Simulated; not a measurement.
KYTe₂ (NaFeO2-type structure): what the numbers say

Computed with an electronic-structure code (plane waves, PAW, 420 eV cutoff): PBEsol, scalar-relativistic, no spin polarisation, 8×8×8 k-mesh, Gaussian smearing of 0.05 eV. The datasets are the program's generated set soft_2.

The cell came from substitution into a structure type; whether the compound takes it is for experiment to say.

The relaxed structure (symmetry read at 0.01 Å). The structure is trigonal, space group R-3m (No. 166). The conventional cell has a = 4.418 Å, b = 4.418 Å, c = 24.321 Å, α = 90.00°, β = 90.00°, γ = 120.00°. K (site symmetry -3m) is surrounded by 6 Te at 3.47 Å. Y (site symmetry -3m) is surrounded by 6 Te at 3.07 Å. Te (site symmetry 3m) has 3 Y at 3.07 Å and 3 K at 3.47 Å as nearest neighbours. (Neighbours are counted to 15 % beyond the shortest distance.)

Results at this level of theory:

- Volume: 34.25 Å³/atom
- Band gap: 1.14 eV
- Smallest direct gap: 2.10 eV
- Formation energy from the elements (0 K, uncorrected): -1.40 eV/atom
- Bulk modulus (Birch–Murnaghan): 30 GPa
- Pressure derivative B0′: 4.7

Formal charges K⁺, Y³⁺, Te²⁻ balance and leave closed shells on every ion, so a band insulator is expected, and the gap is 1.14 eV.

**Question.** What kind of gap is it?

**Answer.** It is indirect: 1.14 eV, against 2.10 eV for the smallest direct gap. Within 0.6 eV of the edges the projected states are 93 % Te 5p at the top of the valence band and 83 % Y 4d at the bottom of the conduction band. The lowest excitation takes an electron from Te back to Y, as in polar semiconductors.

Shannon's ionic radii give a check on the bond lengths: K⁺ with 6 neighbours 1.38 Å + Te²⁻ 2.21 Å = 3.59 Å against a computed mean of 3.47 Å; Y³⁺ with 6 neighbours 0.90 Å + Te²⁻ 2.21 Å = 3.11 Å against a computed mean of 3.07 Å. 

**Question.** How stiff is it, in energy terms?

**Answer.** B0·V0 = 30.0 GPa × 34.26 Å³ = 6.41 eV/atom sets the scale: near the minimum ΔE ≈ ½ B0 V0 x², with x = V/V0 − 1, and a pressure of 0.30 GPa squeezes the volume by about 1 %. At the ends of the curve: x = −4.0 % predicts 5.1 meV/atom and the run gives 5.6; x = +4.0 % predicts 5.1 meV/atom and the run gives 4.8. The lopsidedness is anharmonic: atoms resist being pushed together more than being pulled apart.

Semilocal functionals underestimate band gaps, commonly by a third or more. For elements this heavy, spin–orbit coupling would shift levels and gaps; it isn't included here.

Wall-clock times with 4 atoms in the input, where recorded: PBEsol fixed-volume relaxation (4 runs), 34 to 42 s each; PBEsol single point, 41 s. They ran on 4 threads (processor not recorded). Launch command: `dft run input.yaml --threads 4 --pin off --max-ram 4096MiB --backend cpu --events-out ev --progress --plain --runs-dir out`. This isn't a like-for-like benchmark. The program was a development build.
